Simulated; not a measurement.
The layers that confine heat around a phase-change memory cell, and thermal barrier coatings, want the lowest attainable thermal conductivity.

The yardstick is MgO. High-temperature limit of the Cahill–Pohl model. A layer 5 nm thick carries 2 GW/m².

Computed with a plane-wave PAW program. v_l, v_t, Young's modulus: PBE, elastic tensor, Hill average; volume per atom: PBE, relaxed cell; gap: PBE.

Runs started from generated or typed cells of the structure named: MgO. Spin–orbit coupling is left out unless named; in separate runs it moves the gap by BaHfO3 −0.09 eV (r²SCAN).

| crystal | v_l (km/s) | v_t (km/s) | V (Å³/atom) | Young's modulus (GPa) | E_g (eV) |
|---|---|---|---|---|---|
| MgO (rock salt), reference | 9.36 | 5.80 | 9.62 | 278 | 4.46 |
| Li2O (anti-fluorite) | 9.21 | 5.82 | 8.25 | 158 | 4.98 |
| TiO2 (anatase) | 8.20 | 3.83 | 11.67 | 152 | 2.12 |
| BaHfO3 (cubic perovskite) | 5.94 | 3.49 | 14.88 | 244 | 3.62 |

The figures follow from the printed values by these rules: κ_min = k_B n^(2/3)(v_l + 2v_t)/2.48 = 0.5567 (v_l + 2v_t)/V^(2/3); drop = flux × thickness/κ_min; relative value = κ_min/κ_min,ref.

**Question.** From the table, find κ_min, temperature drop and relative κ_min for BaHfO3.

**Answer.** 
- κ_min = 0.5567 × (5.94 + 2 × 3.49)/14.88^(2/3) = 1.189 W/(m·K)
- temperature drop: 2 GW/m² × 5 nm/1.189 = 8.4 K
- relative κ_min: 1.189/2.580 = 0.46

**Question.** Rank all rows by relative κ_min, lowest first.

**Answer.** The same steps for every row:

```
crystal                     κ_min (W/(m·K))  temperature drop (K)  κ_min (relative)
--------------------------  ---------------  --------------------  ----------------
MgO (rock salt), reference            2.580                   3.9              1.00
Li2O (anti-fluorite)                  2.843                   3.5              1.10
TiO2 (anatase)                        1.716                   5.8              0.67
BaHfO3 (cubic perovskite)             1.189                   8.4              0.46
```

By relative κ_min (lowest first): BaHfO3 (0.46 ± 0.020), TiO2 (0.67 ± 0.029), MgO (1.00 ± 0.044), Li2O (1.10 ± 0.049). The ± follows from allowances picked for this note (v_l 5 %, v_t 5 %, volume per atom 4 %), carried to first order and added in quadrature, each row's own inputs moving alone; ≈ joins neighbours closer than their two ± added in quadrature. 2 of the 3 others clearly beat the reference on this figure.

κ_min estimates the floor for disordered forms near or above the Debye temperature; it is no prediction for the crystal, which as a rule conducts more, and far more where bonds are stiff. Only crystals with gaps over 1.2 eV at this level were drawn, so that electrons carry little heat when undoped. Where several phases of a formula are at hand, those over 0.1 eV/atom above the lowest were not drawn (by r²SCAN where it compared them, else by the largest value; a layered or molecular lowest phase counts only with a dispersion term); other phases could lie lower still. Crystals of Pb, Bi, Tl or Hg, those whose gap spin–orbit coupling moves by over 0.3 eV, and those of Te, I or Sb with no such test at hand were not drawn. Rows were sampled with a lean to familiar crystals, related or not, whatever their agreement with measurement; tables with many equal figures were not kept. Limits of the draw: no hydrogen; for moduli and speeds, an anisotropy index under 2.5, no layered crystals; no unfamiliar magnets, and cubic perovskites only if shown or known to be stable. As a rule kept out of such tables: 4f compounds, open-shell compounds run without a Hubbard term, cells found unstable in the tests at hand, cells close to a higher symmetry, and runs set to a pressure or over 12 % in volume from the crystal's fullest run.
